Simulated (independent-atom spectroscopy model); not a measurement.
NaCdAsS₃: electron backscattering and penetration

Material: NaCdAsS₃, density 3.621 g/cm³ (from a DFT-relaxed cell). Monte Carlo simulation with 6000 electron tracks, free-atom Dirac elastic cross sections and the Joy-Luo stopping power; no straggling, secondaries or channelling.

Beam tilt 45° from the normal.

| beam (keV) | backscatter coefficient | mean exit energy / beam energy | depth holding 99 % of tracks (nm) | median deposition depth (nm) | radius holding 90 % of exits (nm) |
| --- | --- | --- | --- | --- | --- |
| 2 | 0.37 | 0.70 | 64 | 17 | 36 |
| 15 | 0.41 | 0.74 | 1500 | 410 | 910 |
| 50 | 0.42 | 0.74 | 11000 | 3200 | 7000 |

Run: 2.0 s of CPU time on 1 thread of Intel(R) Xeon(R) Processor @ 2.60GHz (shared host), peak memory 0.87 GiB.
